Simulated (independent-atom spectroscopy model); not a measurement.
CrFeAs₄: ion backscattering

Material: CrFeAs₄, density 6.892 g/cm³ (from a DFT-relaxed cell). Simulated ion backscattering from a thin film (Rutherford cross sections with L'Ecuyer screening, mean atomic weights, no energy loss or resonances); ideal resolution, and atoms about as light as the ion give no peak.

Conditions: 1 MeV ⁴He ions, scattering angle 120°.

| energy (keV) | assignment | relative intensity | kinematic factor | cross section (b/sr) |
| --- | --- | --- | --- | --- |
| 793 | Cr | 13.2 | 0.7934 | 5.23 |
| 806 | Fe | 15.5 | 0.8062 | 6.14 |
| 852 | As | 100.0 | 0.8518 | 9.89 |
